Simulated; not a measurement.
Spinel-type Si3N4 (γ phase, space group Fd-3m). The slice is one period of a {100} plane (indices of the conventional cell) through atoms, with edges u (5.48 Å) and v (5.48 Å, at 90° to u); positions are given as fractions (u, v). Atoms: Si at (0.00, 0.00); Si at (0.50, 0.00); N at (0.25, 0.76), 0.1 Å off the plane; N at (0.25, 0.24), 0.1 Å off the plane; N at (0.75, 0.24), 0.1 Å off the plane; N at (0.75, 0.76), 0.1 Å off the plane. Other atoms lie within 1 Å of the plane.

Calculation: PBEsol (plane waves to 420 eV, PAW, scalar-relativistic). k mesh 6×6×6. These are valence fields of a PAW run, semicore shells included where kept as valence: close to a nucleus they are smooth pseudo fields. Si3N4 was placed on the given prototype; this spinel structure is the known high-pressure phase, relaxed here at zero pressure; the ambient phases have space group No. 159 or 176. Si3N4 was relaxed with its symmetry unable to fall.

```tsv
v \ u	0.00	0.15	0.30	0.45	0.60	0.75	0.90
0.90	0.003	0.028	0.031	0.009	0.021	0.030	0.021
0.80	0.004	0.088	0.096	0.011	0.036	0.043	0.036
0.70	0.002	0.051	0.064	0.006	0.020	0.042	0.020
0.60	0.001	0.009	0.013	0.001	0.004	0.015	0.004
0.50	0.000	0.002	0.002	0.000	0.001	0.003	0.001
0.40	0.001	0.009	0.013	0.001	0.004	0.015	0.004
0.30	0.002	0.051	0.064	0.006	0.020	0.042	0.020
0.20	0.004	0.088	0.096	0.011	0.036	0.043	0.036
0.10	0.003	0.028	0.031	0.009	0.021	0.030	0.021
0.00	0.000	0.005	0.004	0.001	0.004	0.004	0.004
```

Values: density of the highest valence band (whole band, smooth part) in e/Å³. 

Task: Around which element is the density of the highest valence band (whole band, smooth part) largest on this plane?

Result: N. Mean over a disc round each atom, of radius 0.45 times the shortest bond: N 0.059, Si 0.008 e/Å³.
